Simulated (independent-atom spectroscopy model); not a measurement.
Model calculation of the angle-resolved photoelectron peak ratio of a uniform film on a substrate, with effective attenuation lengths from TPP-2M inelastic mean free paths (nominal band gaps) corrected for elastic scattering by the single-scattering albedo, Dirac-Hartree-Slater cross sections, magic-angle geometry in the dipole approximation. Angles are from the surface normal. Film GaN (5.95 g/cm³) on Si (2.33 g/cm³), photon energy 5414.7 eV, peaks Ga 2s (film) and Si 1s (substrate).

Attenuation lengths: 5.45 nm for the film peak in the film, 4.81 nm for the substrate peak in the film and 6.42 nm in the substrate.

Problem. The model is R = R∞·[1 − exp(−d/(L_f cos θ))]/exp(−d/(L_s cos θ)), with L_f and L_s the lengths of the film and substrate peaks in the film, and R∞ = 0.6341 the ratio of the two bulk signals. How thick is the film?

```csv
emission angle (°),film/substrate ratio
0,6.83
10,7.13
20,8.15
30,10.4
40,15.5
45,20.6
50,29.7
55,48.0
```

Solution. d = 12 nm. At normal emission 1 − exp(−d/L_f) = 0.889 and exp(−d/L_s) = 0.0826, which gives R ≈ 6.83.
